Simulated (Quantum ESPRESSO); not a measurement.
```
GaS
1.0
    3.57017     0.00000     0.00000
   -1.78508     3.09186     0.00000
    0.00000     0.00000    18.20000
S Ga
2 2
Cartesian
  0.00000   0.00000   2.30299
  0.00000   0.00000  -2.30299
  0.00000   2.06124  -1.21835
  0.00000   2.06124   1.21835
```

The layer was cut from Materials Project entry mp-2507 and relaxed with PBEsol in a cell 18.2 Å high, with the Coulomb interaction truncated along z.

Question: What does PBEsol (Quantum ESPRESSO, PseudoDojo norm-conserving, 80 Ry, with spin-orbit coupling) give for the electronic structure near the Fermi level?

Answer: The PBEsol gap is indirect, 2.45 eV, from 69 % of the way from K to Γ to M; the smallest direct gap is 2.76 eV. Another valence extremum on the path lies within 0.02 eV, too close to call. The valence-band maximum lies 6.24 eV below the vacuum level.
